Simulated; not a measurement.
In₂O₃ (corundum, space group No. 167) at seven volumes, PBEsol in a plane-wave PAW code, shape and atoms relaxed at each. One row is withheld.

| V (Å³/atom) | P (GPa) | gap on the k-mesh (eV) |
|---|---|---|
| 11.604 | 18.34 | 1.63 |
| 11.986 | ? | ? |
| 12.369 | 5.28 | 1.29 |
| 12.751 | 0.00 | 1.12 |
| 13.134 | -4.53 | 0.93 |
| 13.516 | -8.38 | 0.75 |
| 13.899 | -11.65 | 0.58 |

Question: Fit the shown pressures and predict the withheld one.

Answer: P = (3/2)B₀(x^(7/2) − x^(5/2))[1 + (3/4)(B′ − 4)(x − 1)] with x = (V₀/V)^(2/3). Least squares on the six rows gives V₀ = 12.752 Å³/atom, B₀ = 161 GPa, B′ = 4.00. At V = 11.986, x = 1.0422 and P = 11.29 GPa. The run itself gave 11.36 GPa.

Question: Do the same for the gap.

Answer: A parabola in y = ln(V/V₀) gives E_g = 1.11 + (-5.9)y + (-4)y² eV; at y = -0.0619 that is 1.46 eV. The run gave 1.47 eV.

Space group R-3c (corundum). The first step of the workflow began from a Materials Project structure, measured or hypothetical; the Crystallography Open Database files this formula in space group No. 167, but the cells were not matched. It is not the phase usual at ambient conditions (space group No. 206). Symmetry was held in the PBEsol relaxation; its stability against distortions is not shown here. Scalar-relativistic: spin–orbit coupling is off unless named, which matters more the heavier the elements.

Potentials: the later of the program's two PAW sets.
